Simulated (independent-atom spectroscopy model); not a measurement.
X-ray reflectivity of IrO₂ / Si₃N₄ / C / Si

Model calculation of the specular X-ray reflectivity by Parratt recursion with Névot-Croce roughness and Henke factors; no beam divergence or background; θ is the grazing angle of incidence, not 2θ. Photon energy 17479.3 eV; layers from the top.

```tsv
layer	density (g/cm³)	thickness (nm)	roughness of its top (nm)
IrO₂	10.03	6.81	0.6
Si₃N₄	3.14	4.12	0.17
C	1.96	5.79	0.54
Si	2.33	substrate	0.1
```

```tsv
θ (°)	log₁₀ R
0.08	-0.04
0.11	-0.09
0.14	-0.16
0.17	-0.29
0.2	-0.50
0.23	-0.82
0.26	-1.17
0.29	-1.57
0.32	-2.14
0.35	-3.07
0.38	-3.08
0.41	-2.65
0.44	-2.48
0.47	-2.44
0.5	-2.53
0.53	-2.78
0.56	-3.21
0.59	-3.95
0.62	-6.41
0.65	-4.43
0.68	-3.91
0.71	-3.68
0.74	-3.63
0.77	-3.71
0.8	-3.86
0.83	-4.05
0.86	-4.29
0.89	-4.59
0.92	-4.77
0.95	-4.64
0.98	-4.52
1.01	-4.48
1.04	-4.50
1.07	-4.53
1.1	-4.61
1.13	-4.76
1.16	-4.98
1.19	-5.18
1.22	-5.29
1.25	-5.26
```

The reflectivity stays below one half from 0.2° on. Away from its ends the grid shows 4 minima deeper than 0.02 in log₁₀ R, and log₁₀ R is -5.3 at 1.25°.
